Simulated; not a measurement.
At a bond pad, solder joint or contact a metal film reacts with Al. The energy released drives the reaction, and the change of volume leaves voids or stress.

The yardstick is AuAl2. A metal film 100 nm thick converts fully to the phase named, taking solid Al as needed.

Methods, by column: volume per atom: r²SCAN, relaxed cell; metal volume, Al volume: r²SCAN, the element in its room-temperature structure; ΔH_f: r²SCAN, 0 K, against the elements in the same set-up, no fitted corrections.

Runs started from generated or typed cells of the structure named: NiAl; ScAl3; Ti3Al. Whether these are the forms stable at ambient conditions was not checked: TaAl3 (I4/mmm, tI8). No claim is made that these are known or stable phases: TiAl3 (Cu3Au type). Over 15 meV/atom above the lowest phase of their formula at hand: TiAl3 (Cu3Au type) (22 meV/atom, r²SCAN). Run without spin polarisation: NiAl. Spin–orbit coupling is left out unless named. No other phase of the formula is at hand at the same level beside TaAl3 (I4/mmm, tI8). ΔH_f counts from the lowest computed solid of each element: Al (Fm-3m), Au (Fm-3m), Ni (Fm-3m, ferromagnetic), Sc (P6_3/mmc), Ta (Im-3m), Ti (P6/mmm).

```csv
crystal,Al atoms per metal atom,V (Å³/atom),V of the metal (Å³/atom),V of Al (Å³/atom),ΔH_f (eV/atom)
NiAl (CsCl type),1.000,11.74,10.52,15.90,−0.677
ScAl3 (Cu3Au type),3.000,17.05,24.91,15.90,−0.493
TiAl3 (Cu3Au type),3.000,15.47,17.31,15.90,−0.411
Ti3Al (P6₃/mmc),0.333,16.56,17.31,15.90,−0.297
"TaAl3 (I4/mmm, tI8)",3.000,15.64,18.05,15.90,−0.371
"AuAl2 (Fm-3m), reference",2.000,18.09,17.53,15.90,−0.485
```

Model: product = film × (1 + y) × V/V(metal); Al consumed = film × y × V(Al)/V(metal); volume change = (1 + y)V/(V(metal) + yV(Al)) − 1; energy per metal atom = ΔH_f × (1 + y).

Task: From the table, find product thickness, Al consumed, volume change and energy per metal atom for ScAl3.

Result: 
1. product thickness: 100 × (1 + 3.000) × 17.05/24.91 = 274 nm
2. Al consumed: 100 × 3.000 × 15.90/24.91 = 191 nm
3. volume change: 100 × ((1 + 3.000) × 17.05/(24.91 + 3.000 × 15.90) − 1) = −6.1 %
4. energy per metal atom: −0.493 × (1 + 3.000) = −1.97 eV

Task: Rank all rows by volume change, least shrinkage first.

Result: The same steps for every row:

```tsv
crystal	product thickness (nm)	Al consumed (nm)	volume change (%)	energy per metal atom (eV)
NiAl (CsCl type)	223	151	−11.1	−1.35
ScAl3 (Cu3Au type)	274	191	−6.1	−1.97
TiAl3 (Cu3Au type)	357	276	−4.8	−1.64
Ti3Al (P6₃/mmc)	128	30.6	−2.3	−0.40
TaAl3 (I4/mmm, tI8)	347	264	−4.9	−1.48
AuAl2 (Fm-3m), reference	310	181	10.0	−1.46
```

In order of volume change, least shrinkage first: AuAl2 (10.0 ± 1.2), Ti3Al (−2.3 ± 1.3), TiAl3 (Cu3Au type) (−4.8 ± 1.0) ≈ TaAl3 (I4/mmm, tI8) (−4.9 ± 1.0) ≈ ScAl3 (−6.1 ± 1.0), NiAl (−11.1 ± 1.0). The ± follows from allowances picked for this note (volume per atom 1 %, metal volume 1 %, 0.3 % on the figure itself), carried to first order and added in quadrature; ≈ joins neighbours closer than their two ± added in quadrature.

Task: How does volume change go with ΔH_f in this set, and what is the usual reason?

Result: The usual expectation is that volume change rises with ΔH_f (strong heteroatomic bonds are short, so the most exothermic compounds tend to shrink most). These rows show that weakly (rank correlation 0.60 over 6 rows); without AuAl2 it is 0.90.

With Al in excess the reaction goes on to the richest stable phase, which need not be among the rows; which phase grows first, and how fast, is kinetic. Phases over 50 meV/atom above the lowest one at hand were not drawn (by r²SCAN where it compared them, else by the largest value; a layered or molecular lowest phase counts only with a dispersion term); other phases could lie lower still. Values belong to the structures named, which need not be the stable ones; other polymorphs differ. Rows were sampled with a lean to familiar crystals, related or not, whatever their agreement with measurement; tables with many equal figures were not kept. Limits of the draw: ΔH_f under −0.02 eV/atom; for ΔH_f, runs without a dispersion term, no Mn, and elements whose lowest cell is their usual one, except Ti: r²SCAN puts its ω phase (P6/mmm) below the usual hcp form, so ΔH_f counts from ω while the metal volume is that of hcp. As a rule kept out of such tables: 4f compounds, open-shell compounds run without a Hubbard term, cells found unstable in the tests at hand, cells close to a higher symmetry, and runs set to a pressure or over 12 % in volume from the crystal's fullest run.
